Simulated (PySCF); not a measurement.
## Data sheet of F4Zr (SMILES [F][Zr]([F])([F])[F])

| quantity | value | level | conditions |
|---|---|---|---|
| dipole moment | 0.00 D | B3LYP/def2-TZVPD, PySCF | [1] |
| dipole moment | 0.00 D | PBE/def2-TZVPD, PySCF | [1] |
| dipole moment | 0.00 D | r2SCAN/def2-TZVPD, PySCF | [1] |
| highest occupied level | -11.92 eV | B3LYP/def2-TZVPD, PySCF | [1] |
| highest occupied level | -10.18 eV | PBE/def2-TZVPD, PySCF | [1] |
| highest occupied level | -10.65 eV | r2SCAN/def2-TZVPD, PySCF | [1] |
| mean static polarisability | 36.2 bohr³ | B3LYP/def2-TZVPD, PySCF | [1] |
| mean static polarisability | 38.9 bohr³ | PBE/def2-TZVPD, PySCF | [1] |
| mean static polarisability | 36.9 bohr³ | r2SCAN/def2-TZVPD, PySCF | [1] |
| orbital gap | 10.21 eV | B3LYP/def2-TZVPD, PySCF | [1] |
| orbital gap | 7.86 eV | PBE/def2-TZVPD, PySCF | [1] |
| orbital gap | 8.54 eV | r2SCAN/def2-TZVPD, PySCF | [1] |

[1] gas phase, geometry B3LYP-D3(BJ)/def2-SVP.

Read each number with its level of theory.
